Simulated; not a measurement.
**How far is this HfBiH2 from the hull?**

These are results of an electronic-structure code, DFT PBE, scalar-relativistic, plane waves, PAW, not measurements. All cells share a 420 eV cutoff and Γ-centred k meshes spaced at most about 0.3 Å⁻¹ (about 0.25 or finer for metals, 2π included). No spin polarisation.

Energies over the elements count from the elements' standard structures at the same level (H₂ as a molecule), with no fitted energy shifts.

Temperature and zero-point effects are left out. These runs have no spin–orbit coupling, which can matter for Bi and Hf. With hydrogen, zero-point motion can shift formation energies by some tens of meV/atom.

The competitors are the elements and 6 reference phases of this chemical system (from databases or known types: Hf2Bi, Hf3Bi, HfBi, HfBi2, HfH2, HfH3), relaxed at the same level; other known phases may be missing.

The candidate was reached from: random cell.

```cif
data_structure
_symmetry_space_group_name_H-M 'P6/mmm'
_symmetry_Int_Tables_number 191
_cell_length_a 3.2908
_cell_length_b 3.2908
_cell_length_c 8.1001
_cell_angle_alpha 90.000
_cell_angle_beta 90.000
_cell_angle_gamma 120.000
_cell_volume 75.97
loop_
_atom_site_label
_atom_site_type_symbol
_atom_site_symmetry_multiplicity
_atom_site_Wyckoff_symbol
_atom_site_fract_x
_atom_site_fract_y
_atom_site_fract_z
_atom_site_occupancy
Hf1 Hf 1 b 0.00000 0.00000 0.50000 1
Bi1 Bi 1 a 0.00000 0.00000 0.00000 1
H1 H 2 e 0.00000 0.00000 0.25580 1
```

Task: Into what would it decompose?

Result: Its formation energy is 0.571 eV/atom. The lowest competing mixture at this composition is this:

| phase | space group | source | share of atoms | ΔE_f (eV/atom) |
| --- | --- | --- | --- | --- |
| Bi | - | element | 0.2500 | 0.000 |
| HfH2 | I4/mmm (No. 139) | COD | 0.7500 | -0.473 |

The mixture lies at -0.355 eV/atom, and the candidate lies 0.93 eV/atom above it. The candidate matches no cell in the subsets of the Crystallography Open Database and the Materials Project at hand. A phase this far over the hull is unlikely to be made.
